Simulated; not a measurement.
## Formation energy of Ac2Te (antiCdI2 structure)

Method: PBE, scalar-relativistic; no spin polarisation; PAW, 600 eV, 10×10×6 k-mesh, Gaussian smearing of 0.05 eV. The datasets are the program's generated set soft_2.

The start was a prototype's sites filled with these elements, not a measured cell.

It takes space group P-3m1 (No. 164, trigonal). Conventional cell: a = 4.361 Å, b = 4.361 Å, c = 7.820 Å, α = 90.00°, β = 90.00°, γ = 120.00°. Ac (site symmetry 3m) has 3 Te at 3.38 Å as nearest neighbours. Te (site symmetry -3m) is surrounded by 6 Ac at 3.38 Å. (Neighbours are counted to 15 % beyond the shortest distance.)

The elements were computed in their standard states with the same datasets, cutoff and functional (metals past bismuth relaxed, though not below 94.5 % of their measured volumes, the rest of the way estimated from pressure and bulk modulus). Absolute energies hang on the potentials; compare differences alone.

Energy of the relaxed cell (3 atoms, smearing extrapolated to zero): -39051.659 eV. Elements, in eV/atom: Ac -16034.583, Te -6979.959.

Task: What is the formation energy?

Result: [-39051.659 − (2 × -16034.583 + 1 × -6979.959)] / 3 = -0.84 eV/atom, or -81 kJ per mole of atoms.

The value is for 0 K, without zero-point energy. A negative value shows stability against the elements alone, not against other compounds or structures.

A formal count (Ac³⁺, Te²⁻) leaves 4 electrons a formula unit beyond the anions' closed shells. They go into the bands above the anion p states, which fits the metal found.

The equation of state has an unusual shape (B0′ outside 2.8 to 7.5), so B0 is less sure. For elements this heavy, spin–orbit coupling would shift levels and gaps; it isn't included here.

Wall times with 3 atoms in the input, where recorded: PBE fixed-volume relaxation (7 runs), 2 to 2.8 min each; PBE single point, 3.2 min. They ran on 2 threads of Arm Neoverse N1. Launch command: `dft run input.yaml --threads 2 --pin off --max-ram 3072MiB --backend cpu --events-out ev --progress --plain --runs-dir out`. The times give a sense of scale, and aren't a controlled comparison. The hosts were shared, so the times are rough. The program was a development build.
